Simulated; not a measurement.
CuSnF₆ in space group R-3 (No. 148; F on 18f, Sn on 3b, Cu on 3a) at seven volumes, the unnamed program at the LDA level (PAW), shape and atoms relaxed at each. One row is withheld.

```
V (Å³/atom)  P (GPa)
-----------  -------
11.218          4.12
11.587          2.15
11.957          0.84
12.327          0.00
12.697         -0.55
13.067         -0.93
13.436             ?
```

Problem. Fit the shown pressures and predict the withheld one.

Solution. Third-order Birch–Murnaghan: P = (3/2)B₀(x^(7/2) − x^(5/2))[1 + (3/4)(B′ − 4)(x − 1)] with x = (V₀/V)^(2/3). Least squares on the six rows gives V₀ = 12.308 Å³/atom, B₀ = 24.32 GPa, B′ = 14.58. At V = 13.436, x = 0.9432 and P = -0.98 GPa. The run itself gave -1.19 GPa.

The workflow started from an entry of the Crystallography Open Database (COD), which files this formula under 2 space groups. Its standing as an ambient phase is unchecked. The measured cell filed there is triclinic; the LDA relaxation lost that distortion and ended in R-3, as a metal. The run is not spin-polarised, though Cu²⁺ (d⁹) has an unpaired electron, so the fit describes this non-magnetic R-3 model and not the measured phase. No Hubbard U is applied. Scalar-relativistic: spin–orbit coupling is off unless named, which matters more the heavier the elements.

Potentials: the later of the program's two PAW sets.
